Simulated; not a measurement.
# Sb: stiffness from a series of strains

```xyz
2
Lattice="3.3690 0.0000 0.0000 -1.6845 2.9176 0.0000 0.0000 0.0000 5.3300" Properties=species:S:1:pos:R:3 pbc="T T T"
Sb    0.0000    1.9451    1.3325
Sb    1.6845    0.9725    3.9975
```

Atoms are numbered in the order listed.

The cell is COD entry 1539203, as deposited and not checked against the literature; nothing was relaxed.

No spin–orbit coupling, which matters for the heavy atoms here.

Level of theory: DFT, PBEsol, all-electron LAPW, scalar-relativistic.

Numerical set-up: a Γ-centred 12×12×7 k mesh, Fermi–Dirac smearing of 0.05 eV, basis error target 0.5 meV/atom, no spin polarisation.

The strain is applied along the Cartesian axes of the cell as listed (the other components stay zero). Fractional coordinates are held (clamped ions).

σ is the change of stress from the unstrained cell, whose pressure is -0.14 GPa (positive in compression); in σ tension is positive, so slopes are stress–strain coefficients at that pressure. In a metal the k mesh adds noise.

Only quantities that a quadratic follows smoothly over the whole series are listed; rougher ones are left out.

| εxx = εyy | σzz (GPa) | σxx (GPa) |
| --- | --- | --- |
| -0.0300 | -4.64 | -4.58 |
| -0.0200 | -3.09 | -2.87 |
| -0.0100 | -1.45 | -1.41 |
| 0.0000 | 0.00 | 0.00 |
| 0.0200 | 1.92 | 2.77 |
| 0.0300 | 2.65 | 3.98 |

Question: Fit the series and read off the stiffness at zero strain.

Answer: Least-squares fits y = p0 + p1 x + p2 x² to the rows give σzz (GPa): p1 = 123, p2 = -1000; σxx (GPa): p1 = 142, p2 = -370. So C13 + C23 = 123 GPa and C11 + C12 = 142 GPa, for these axes.

Question: One run, at εxx = εyy = 0.0100, is withheld. Predict its row.

Answer: The fits give 1.03, 1.44; the run gave 1.09, 1.42.

Cost: 7 timed runs behind this (inputs of 2 atoms) took 13 to 21 s of wall time each (median 19 s), on one thread of various Arm Neoverse and Intel Xeon processors. Launch command: `dft run input.yaml --threads 1 --pin off --max-ram 3072MiB --backend cpu --events-out ev --progress --plain --runs-dir out`. The hosts were shared, so the times are rough. The program was a development build.
